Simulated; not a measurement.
hypothetical NbAs (CsCl type)

```xyz
4
Lattice="6.4357 0.0000 0.0000 3.2178 3.2178 0.0000 0.0000 0.0000 3.2178" Properties=species:S:1:pos:R:3 pbc="T T T"
Nb     0.0000     0.0000     0.0000
Nb     3.2178     0.0000     0.0000
As     8.0446     1.6089     1.6089
As     4.8268     1.6089     1.6089
```

A phonon eigenvector at M = (0.5, 0.5, 0.0) is frozen into this cell: atom i moves by Q times the vector below, so Q is the largest atomic displacement, in Å. The cell is held. It is one choice among 2 degenerate patterns. (q is in reciprocal vectors of the primitive cell; the cell shown is doubled to hold the pattern.)

```json
[
 {"atom": "Nb1", "x": "-0.478", "y": "0.000", "z": "0.000"},
 {"atom": "Nb2", "x": "0.478", "y": "0.000", "z": "0.000"},
 {"atom": "As3", "x": "0.000", "y": "1.000", "z": "0.000"},
 {"atom": "As4", "x": "0.000", "y": "-1.000", "z": "0.000"}
]
```

These are PBE (plane waves to 420 eV, PAW, scalar-relativistic) values and carry that method's errors. k mesh 14×14×14 (Γ-centred), Fermi-Dirac smearing 0.05 eV. With partly filled bands, energies and forces of such displacements shift with the k mesh and the smearing. NbAs is run without spin polarisation. NbAs was placed on the CsCl prototype; in this space group it isn't among the measured cells at hand, so it is a hypothetical phase, unless it forms under other conditions. NbAs was relaxed with its symmetry unable to fall.

At one point of the scan the forces (eV/Å) are:

```
atom      Fx      Fy     Fz
----  ------  ------  -----
Nb1   -2.092   0.000  0.000
Nb2    2.092   0.000  0.000
As3    0.000   3.307  0.000
As4    0.000  -3.307  0.000
```

### Question
Which point is it?
A) Q = -0.233 Å
B) Q = -0.047 Å
C) Q = -0.280 Å
D) Q = -0.093 Å

### Answer
C, Q = -0.280 Å

(For displaced atoms, the force is minus the slope of the energy, and its curvature is a force constant, which sets phonon frequencies.)
